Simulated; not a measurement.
**Mg3Sn3N: a first pass over candidate cells**

Level of theory: DFT PBE, scalar-relativistic, plane waves, PAW. The screen uses 420 eV, coarse Γ-centred meshes (up to 0.6 Å⁻¹ on the start cell), Gaussian smearing of 0.2 eV, tolerances of 0.08 eV/Å and 0.8 GPa and 16 steps at most, with the symmetry of each start kept. No spin polarisation. Energies are free energies per atom, good to about 0.1 eV/atom between metallic cells, end volumes are rough, and groups of ends are read at 0.1 Å.

The candidates are structure types from databases with the species swapped, cells proposed by chemical analogy and random cells on Wyckoff sites, with guessed sizes.

```tsv
#	made from	sites	V start (Å³/atom)
1	random sites (Cmmm)	Mg 4f, 2b; Sn 2a, 4i; N 2c	20.5
2	random sites (Immm)	Mg 4j, 2c; Sn 4g, 2d; N 2a	20.9
3	random sites (P6/mmm)	Mg 2c, 1b; Sn 3g; N 1a	21.0
4	random sites (Pm-3m)	Mg 3c; Sn 3d; N 1b	22.6
5	random sites (P6/mmm)	Mg 1b, 2e; Sn 3f; N 1a	24.9
6	proposed by analogy (P3m1)	Mg 1b, 1c, 1b; Sn 1c, 1a, 1a; N 1a	19.8
7	random sites (Pm-3m)	Mg 3d; Sn 3c; N 1b	22.7
8	Mg3BN3 cell (Pmmm)	Mg 1a, 2t; Sn 1f, 2q; N 1c	17.3
9	random sites (P4mm)	Mg 2c, 1b; Sn 2c, 1a; N 1b	23.3
10	random sites (P6/mmm)	Mg 3f; Sn 2e, 1b; N 1a	19.9
11	proposed by analogy (P6_3/mcm)	Mg 6g; Sn 6g; N 2b	19.8
12	random sites (P4/mmm)	Mg 2g, 1c; Sn 2e, 1d; N 1a	20.6
13	random sites (P-6m2)	Mg 3k; Sn 3j; N 1e	21.0
14	NbZn3Ga3 cell (R-3m)	Mg 9d; Sn 9e; N 3a	21.1
15	random sites (R-3m)	Mg 6c, 3b; Sn 9d; N 3a	23.0
16	proposed by analogy (Pm-3m)	Mg 3d; Sn 3c; N 1a	19.9
17	random sites (Cmmm)	Mg 4j, 2b; Sn 4e, 2d; N 2c	24.8
18	proposed by analogy (P3m1)	Mg 1c, 1b, 1c; Sn 1a, 1a, 1b; N 1a	19.8
19	random sites (P6/mmm)	Mg 3g; Sn 1a, 2c; N 1b	25.5
20	random sites (P31m)	Mg 3c; Sn 3c; N 1a	23.8
21	random sites (P6/mmm)	Mg 2c, 1b; Sn 3f; N 1a	24.6
22	random sites (P6/mmm)	Mg 2d, 1a; Sn 3f; N 1b	24.1
23	random sites (Pm-3m)	Mg 3d; Sn 3c; N 1a	25.3
24	random sites (P6mm)	Mg 3c; Sn 3c; N 1a	24.2
25	random sites (R-3m)	Mg 9e; Sn 6c, 3a; N 3b	22.5
26	random sites (P3m1)	Mg 3d; Sn 1b, 1a, 1c; N 1a	21.9
27	proposed by analogy (P4/mmm)	Mg 2h, 1a; Sn 2g, 1d; N 1c	19.8
```

Task: Which candidates end lowest after the short relaxation, and how do the others rank?

Result: The lowest end has space group P3m1 (No. 156) and 20.9 Å³/atom; only candidate 18 reaches it. The lowest start before relaxing, candidate 27, ends close behind. 2 other ends lie within 0.1 eV/atom of it, so the top isn't resolved yet.

```
 #  E start (eV/atom)  E end (eV/atom)  end group  V end (Å³/atom)       finished  same end as
18               0.18             0.00       P3m1             20.9            yes            -
 6               0.26             0.04       P3m1             21.2            yes            -
27               0.14             0.06     P4/mmm             21.4            yes            -
11               0.41             0.11   P6_3/mcm             23.1            yes            -
20               4.65             0.23       P31m             21.9            yes            -
17               0.37             0.26       Cmmm             23.0            yes            -
26               3.60             0.39       P3m1             23.6  stopped early            -
 9               0.84             0.41       P4mm             23.3            yes            -
19               0.73             0.47     P6/mmm             20.4            yes            -
 8               2.25             0.58     P4/mmm             27.8            yes            -
 1               5.35             0.64       Cmmm             28.2            yes            -
22               0.70             0.64     P6/mmm             23.3            yes            -
14               0.83             0.67       R-3m             22.3            yes            -
 7               0.77             0.74      Pm-3m             24.9            yes            -
13               2.23             0.78      P-6m2             33.7            yes            -
12               1.89             0.80     P4/mmm             30.6            yes            -
 4               0.86             0.84      Pm-3m             24.4            yes            -
16               0.99             0.84      Pm-3m             24.4            yes            4
23               0.84             0.84      Pm-3m             24.0            yes            4
 2               6.49             0.86       Immm             30.9            yes            -
 5               2.39             0.87     P6/mmm             43.7            yes            -
10               3.63             0.96     P6/mmm             38.9            yes            -
24               2.07             0.97     P6/mmm             25.6            yes            -
25               1.83             1.02       R-3m             35.7            yes            -
15               1.57             1.02       R-3m             24.2            yes            -
 3               6.17             1.11     P6/mmm             20.7  stopped early            -
21               5.91             1.16     P6/mmm             40.5            yes            -
```

Energies count from the lowest end; groups are read at 0.1 Å. Cells stopped early, at the step cap or the time limit, are upper bounds. Ends are matched loosely, so a merged end can be a slightly distorted copy, and ends listed apart can be strained forms of one structure.

The runs shown took about 24 CPU minutes on Arm Neoverse V2, a shared host. Some structure types and database cells were kept out of the candidates from the start, so a known form may be missing.
